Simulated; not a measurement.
**CdHOF: reading a single point**

```yaml
crystal:
  lattice:
    - [10.91421, -0.07332, 0.15390]
    - [-0.02224, 3.27896, 0.06701]
    - [0.07104, 0.10198, 4.88936]
  atoms:
    - { symbol: Cd, position: [0.13212, 0.75911, 0.49803] }
    - { symbol: Cd, position: [0.36923, 0.24872, 0.01683] }
    - { symbol: Cd, position: [0.63360, 0.74237, 0.98944] }
    - { symbol: Cd, position: [0.86874, 0.25188, 0.48521] }
    - { symbol: O, position: [0.45451, 0.75455, 0.78255] }
    - { symbol: O, position: [0.04523, 0.24443, 0.28321] }
    - { symbol: O, position: [0.95085, 0.75879, 0.71058] }
    - { symbol: O, position: [0.54711, 0.24642, 0.21064] }
    - { symbol: H, position: [0.92294, 0.75105, 0.91176] }
    - { symbol: H, position: [0.57927, 0.25994, 0.41683] }
    - { symbol: H, position: [0.42283, 0.74294, 0.58652] }
    - { symbol: H, position: [0.07484, 0.25235, 0.09051] }
    - { symbol: F, position: [0.20384, 0.25185, 0.75014] }
    - { symbol: F, position: [0.29625, 0.74881, 0.25047] }
    - { symbol: F, position: [0.70394, 0.25062, 0.75572] }
    - { symbol: F, position: [0.79697, 0.75200, 0.25160] }
```

The numbers come from plane-wave PAW DFT: BLYP, no spin polarisation, 420 eV, 2×6×4 Γ-centred k points, fermi-dirac occupations (width 0.1 eV). Nothing was relaxed.

Task: Is the cell too large or too small?

Result: The pressure is 19.9 GPa (compression positive), so with the atoms held at these fractions the cell would first expand; the forces are large, so a full relaxation may end otherwise. The principal stresses 9.0, 22.4, 28.4 GPa differ, so its shape would change too.

Task: Which atom feels the largest force, and which way?

Result: The largest is on O8: 5.21 eV/Å, components (1.44, -0.24, 5.00). It makes 7° with the line to a nearest neighbour, H10 at 1.08 Å, pointing towards it.

Task: What is the character of the valence top and the conduction bottom?

Result: Within 0.7 eV of the edges, the states project mainly on O p (67 %), Cd d (18 %) and F p (13 %) below the gap and on Cd s (56 %) and O s (15 %) above it.

Task: Is there a gap, and of what kind?

Result: The gap is 2.08 eV, indirect (the least direct gap found is 2.09 eV). A semilocal functional usually gives too small a gap.

Task: What is the formation energy?

Result: -1.33 eV an atom against the elements' usual phases (free molecules for gases, crystals otherwise, with no correction for O₂ or N₂), so it is bound against them; other compounds may still compete. Relaxing would lower it.

Origin: a cell with some sites substituted, so it need not be a known compound. Caveats: atoms or cell far from equilibrium; forces of this functional can be a tenth off on these datasets.

Time and hardware: the run behind this (16 atoms in its input) took 56 s of wall time on 2 threads of Arm Neoverse N1. Launch command: `dft run input.yaml --threads 2 --pin off --max-ram 2560MiB --backend cpu --events-out ev --progress --plain --runs-dir out`. The host was shared with other jobs. The program was a development build.
